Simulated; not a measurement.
Input:

PbSe:
```cif
data_Pb4Se4
_chemical_formula_sum 'Pb4 Se4'
_space_group_name_H-M_alt 'Fm-3m'
_space_group_IT_number 225
_space_group_name_Hall '-F 4 2 3'
_cell_length_a 6.13380
_cell_length_b 6.13380
_cell_length_c 6.13380
_cell_angle_alpha 90.000
_cell_angle_beta 90.000
_cell_angle_gamma 90.000
loop_
_atom_site_label
_atom_site_type_symbol
_atom_site_symmetry_multiplicity
_atom_site_Wyckoff_symbol
_atom_site_fract_x
_atom_site_fract_y
_atom_site_fract_z
_atom_site_occupancy
Pb1 Pb 4 a 0.00000 0.00000 0.00000 1
Se1 Se 4 b 0.50000 0.50000 0.50000 1
```
(The calculation used a cell of 2 atoms; values per cell refer to that cell.)

This is the PBE+D3(BJ)-relaxed structure.

Q: All from PBE+D3(BJ) in a plane-wave PAW code, unless another level is named. Estimate the Bader charges.

A: Pb +0.88, Se -0.88 e.

The PBE+D3(BJ) relaxation started from a cinnabar-type cell and ended in the rock-salt structure; of distortions, only those at the zone centre were tested. The volume moved by -18 % from the start of the relaxation. Spin–orbit coupling is left out wherever it is not named.

Potentials: the later of the program's two PAW sets.
